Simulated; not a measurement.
SrGa₂H₂:
```
CELL_PARAMETERS angstrom
      4.35207     0.00000     0.00000
     -2.17603     3.76900     0.00000
      0.00000     0.00000     4.57664
ATOMIC_POSITIONS crystal
  Ga 0.33333 0.66667 0.46562
  Ga 0.66667 0.33333 0.53438
  H  0.33333 0.66667 0.09559
  H  0.66667 0.33333 0.90441
  Sr 0.00000 0.00000 0.00000
```

Relaxed with the unnamed program at the PBEsol level (PAW). Indices refer to the conventional cell of P-3m1, a = 4.3521 Å, b = 4.3521 Å, c = 4.5766 Å, α = 90.00°, β = 90.00°, γ = 120.00°.

Simulate the powder diffraction pattern (neutron, λ = 1.5401 Å; lines above 1 %) up to 2θ = 90°.

Simulated powder pattern, neutron, λ = 1.5401 Å (kinematic, ideal powder, no thermal factors, coherent scattering alone; the 30 strongest lines at most, above 1 %, up to 2θ = 90°):

```csv
2θ (°),d (Å),I/Imax (%),hkl
19.37,4.577,24,(0001)
23.58,3.769,3.3,(1 0 -1 0)
30.70,2.909,100,(1 0 -1 1)+(0 1 -1 1)
39.33,2.288,11,(0002)
41.45,2.176,19,(1 1 -2 0)
46.14,1.965,29,(1 1 -2 1)
46.37,1.956,21,(1 0 -1 2)+(0 1 -1 2)
52.45,1.743,39,(0 2 -2 1)+(2 0 -2 1)
58.46,1.577,34,(1 1 -2 2)
63.92,1.455,13,(0 2 -2 2)+(2 0 -2 2)
65.44,1.425,1.1,(2 1 -3 0)
65.99,1.414,13,(0 1 -1 3)+(1 0 -1 3)
68.96,1.360,51,(2 1 -3 1)+(1 2 -3 1)
75.60,1.256,7.6,(3 0 -3 0)
78.93,1.212,13,(3 0 -3 1)+(0 3 -3 1)
79.10,1.209,19,(2 1 -3 2)+(1 2 -3 2)
81.00,1.186,10,(2 0 -2 3)+(0 2 -2 3)
84.60,1.144,5.5,(0004)
88.73,1.101,20,(3 0 -3 2)+(0 3 -3 2)
89.39,1.095,13,(0 1 -1 4)+(1 0 -1 4)
```

The workflow started from an entry of the Crystallography Open Database (COD). Whether it is the stable phase at ambient conditions was not checked. The PBEsol relaxation kept the symmetry of its start; of distortions, only those at the zone centre were tested.

Potentials: the later of the program's two PAW sets.
